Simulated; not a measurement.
The cell whose phonons are given is a generated cell of Al: the first start was made by placing the elements on the sites of a structure type, and the end was not matched to a known phase here, so it may be hypothetical. Known forms of Al include space group No. 225.

Phonons of a relaxed structure of Al by density-functional perturbation theory (low response-accuracy setting, no LO–TO term) at Γ and zone-boundary points with q components 0 or ½ of the primitive reciprocal vectors. Calculation: r2SCAN (plane waves to 500 eV, PAW, scalar-relativistic). Γ-centred k-mesh 20×20×10, Fermi–Dirac smearing 0.05 eV. The values are rounded to 5 cm⁻¹; in metals and narrow-gap cells they move by 10 % and more with mesh and smearing.

```
CELL_PARAMETERS angstrom
      2.83346     0.00000     0.00000
     -1.41673     2.45384     0.00000
      0.00000     0.00000     4.59809
ATOMIC_POSITIONS crystal
  Al 0.66667 0.33333 0.25000
  Al 0.33333 0.66667 0.75000
```

Space group P6₃/mmc (No. 194), hcp (Mg type).

### Question
Are there soft modes? Where, and how strong?

### Answer
No instability shows at these points (nothing beyond 15i cm⁻¹, the threshold used here). Other wavevectors were not sampled, so this does not prove stability.

### Question
Give the phonon wavenumbers.

### Answer
```tsv
q	wavenumbers (cm⁻¹; i marks imaginary)
Γ	0 (×3), 170 (×2), 345
M (½, 0, 0)	150, 190, 220, 265, 295, 325
A (0, 0, ½)	100 (×4), 250 (×2)
L (½, 0, ½)	190 (×2), 200 (×2), 335 (×2)
```

No spin polarisation in the result.
